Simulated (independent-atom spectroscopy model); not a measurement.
Model calculation of the angle-resolved photoelectron peak ratio of a uniform film on a substrate, with effective attenuation lengths from TPP-2M inelastic mean free paths (nominal band gaps) corrected for elastic scattering by the single-scattering albedo, Dirac-Hartree-Slater cross sections, magic-angle geometry in the dipole approximation. Angles are from the surface normal. Film Bi₂Se₃ (6.36 g/cm³) on GaAs (5.32 g/cm³), photon energy 1253.6 eV, peaks Bi 4f7/2 (film) and As 3p3/2 (substrate).

Attenuation lengths: 1.97 nm for the film peak in the film, 2.00 nm for the substrate peak in the film and 1.98 nm in the substrate.

Question: The model is R = R∞·[1 − exp(−d/(L_f cos θ))]/exp(−d/(L_s cos θ)), with L_f and L_s the lengths of the film and substrate peaks in the film, and R∞ = 3.011 the ratio of the two bulk signals. How thick is the film?

```csv
emission angle (°),film/substrate ratio
0,3.08
10,3.15
20,3.36
30,3.78
40,4.54
45,5.14
50,5.99
55,7.25
```

Answer: d = 1.4 nm. At normal emission 1 − exp(−d/L_f) = 0.508 and exp(−d/L_s) = 0.496, which gives R ≈ 3.08.
